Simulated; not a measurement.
SnO$_{2}$:
```cif
data_O4Sn2
_chemical_formula_sum 'Sn2 O4'
_space_group_name_H-M_alt 'P42/mnm'
_space_group_IT_number 136
_space_group_name_Hall '-P 4n 2n'
_cell_length_a 4.76854
_cell_length_b 4.76854
_cell_length_c 3.21139
_cell_angle_alpha 90.000
_cell_angle_beta 90.000
_cell_angle_gamma 90.000
loop_
_atom_site_label
_atom_site_type_symbol
_atom_site_symmetry_multiplicity
_atom_site_Wyckoff_symbol
_atom_site_fract_x
_atom_site_fract_y
_atom_site_fract_z
_atom_site_occupancy
Sn1 Sn 2 a 0.00000 0.00000 0.00000 1
O1 O 4 g 0.19370 0.19370 0.50000 1
```

Relaxed at zero pressure with PBEsol (plane waves, PAW).

The volume is lowered by 9 % and shape and atoms relax at that volume. What pressure results, and how do the axes share the change?

22.4 GPa; a -3.8 %, b -3.8 %, c -1.7 %; the energy rises by 70 meV/atom.

The gap sampled on the k-mesh is 0.92 eV before. And after?

1.98 eV.

Give the new structure.


Space group P4₂/mnm (No. 136); a = b = 4.5881 Å, c = 3.1567 Å, α = β = γ = 90.00°

```
atom  site  symmetry       x       y       z
----  ----  --------  ------  ------  ------
Sn      2a      m.mm  0.0000  0.0000  0.0000
O       4g      m.2m  0.1946  0.1946  0.5000
```

The phase is kept; no other phase was compared at this pressure.

Space group P4_2/mnm (rutile). The PBEsol relaxation kept the symmetry of its start. Scalar-relativistic: spin–orbit coupling is off unless named, which matters more the heavier the elements.

Potentials: the earlier of the program's two PAW sets. The files were generated under PBE; for other functionals the program regenerates the frozen cores, and for LDA and PBEsol the local potential too.
